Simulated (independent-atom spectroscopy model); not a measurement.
**ZrMn₂: microprobe k-ratios**

Material: ZrMn₂, density 6.48 g/cm³ (from a DFT-relaxed cell). k-ratios are calculated against notional pure-element standards by Monte Carlo with 8000 tracks; absorption is included, secondary fluorescence is not, and H to Be give no line.

Beam 10 keV at normal incidence, take-off angle 40°.

```
 line  mass share (%)  k-ratio  k / mass fraction  escaping fraction  mean depth (nm)
Zr Lα            45.4    0.413               0.91               0.87              130
Mn Kα            54.6    0.570               1.04               0.99               80
```

Run: 0.49 s of CPU time on 1 thread of Intel(R) Xeon(R) Processor @ 2.60GHz (shared host), peak memory 0.87 GiB. The time includes the standards where they had not yet been cached.
